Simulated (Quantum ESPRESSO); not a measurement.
**CO2: field gradients at the nuclei**

```yaml
crystal:
  lattice:
    - [4.22721, 0.00000, 0.00000]
    - [0.00000, 4.22721, 0.00000]
    - [0.00000, 0.00000, 4.68777]
  atoms:
    - { symbol: C, position: [0.50000, 0.50000, 0.50000] }
    - { symbol: C, position: [0.00000, 0.00000, 0.00000] }
    - { symbol: O, position: [0.30483, 0.69517, 0.50000] }
    - { symbol: O, position: [0.69517, 0.30483, 0.50000] }
    - { symbol: O, position: [0.80483, 0.80483, 0.00000] }
    - { symbol: O, position: [0.19517, 0.19517, 0.00000] }
```
The cell comes from the Materials Project (a computed structure). It is CO2 in P4₂/mnm; whether this form has been observed was not checked. Stability against distortions was not tested. Forces on the atoms reach 0.10 eV/Å at this level.

Convention: |Vzz| is the largest principal value, η_Q = (Vxx − Vyy)/Vzz, |C_Q| = |eQVzz/h|. Cores are frozen. Against all-electron runs on small test molecules, this scheme's |Vzz| missed by +9 % on C, −2 to +6 % on O.

Quadrupole moments taken as inputs (sizes, barn, from the tables of PySCF and pymatgen): ¹⁷O 0.0256.

### Question
What do the calculations give at each independent site (field gradients by a PBE PAW density (pw.x of a modified build of Quantum ESPRESSO, JTH datasets) with the all-electron reconstruction of Petrilli and co-workers, 22.5 Ha, k-mesh 5×5×5 through Γ)?

### Answer
```csv
site,site symmetry,Vzz (10²¹ V/m²),η_Q,∣C_Q∣ (MHz)
"C (atoms 1, 2)",mmm,-5.00,0.03,–
"O (atoms 3, 4, 5, 6)",m2m,7.04,0.06,4.36 (¹⁷O)
```
